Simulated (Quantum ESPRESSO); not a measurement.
```yaml
crystal:
  lattice:
    - [-3.65150, 3.65150, 3.29200]
    - [3.65150, -3.65150, 3.29200]
    - [3.65150, 3.65150, -3.29200]
  atoms:
    - { symbol: Bi, position: [0.75000, 0.25000, 0.50000] }
    - { symbol: Bi, position: [0.00000, 0.00000, 0.00000] }
    - { symbol: V, position: [0.50000, 0.50000, 0.00000] }
    - { symbol: V, position: [0.25000, 0.75000, 0.50000] }
    - { symbol: O, position: [0.14997, 0.33190, 0.81807] }
    - { symbol: O, position: [0.08190, 0.76383, 0.68193] }
    - { symbol: O, position: [0.51383, 0.33190, 0.18193] }
    - { symbol: O, position: [0.08190, 0.39997, 0.31807] }
    - { symbol: O, position: [0.60003, 0.91810, 0.68193] }
    - { symbol: O, position: [0.66810, 0.85003, 0.18193] }
    - { symbol: O, position: [0.23617, 0.91810, 0.31807] }
    - { symbol: O, position: [0.66810, 0.48617, 0.81807] }
```
The cell was made here from an entry of the Crystallography Open Database (unchecked): atoms relaxed with PBE in the measured cell (PBE without dispersion, pw.x of a modified build of Quantum ESPRESSO, symmetry kept).  Stability against distortions was not tested. The run has no spin polarisation.

A lattice sum over point charges, one formal value an element (V +5, Bi +3, O -2), with no Sternheimer factor, costs far less than a self-consistent run. Taken along the main axis of each site's self-consistent tensor, it gives:

```
site                            V along that axis, point charges (a.u.)
------------------------------  ---------------------------------------
Bi (atoms 1, 2)                                                   0.035
V (atoms 3, 4)                                                   -0.033
O (atoms 5, 6, 7, 8, 9, 10, …)                                   -0.166
```

Problem. How do the values of a PBE PAW density (pw.x of Quantum ESPRESSO, JTH datasets) with the all-electron reconstruction of Petrilli and co-workers compare?

Solution. 
```
site  Vzz, PAW (a.u.)  PAW over point charges
----  ---------------  ----------------------
Bi              1.291                      37
V              -0.357                      11
O              -0.354                     2.1
```
  Cores are frozen. Against all-electron runs on small test molecules, this scheme's |Vzz| missed by −2 to +6 % on O. Bi, V had no test against all-electron runs. Spin–orbit coupling is left out, a limit on Bi.
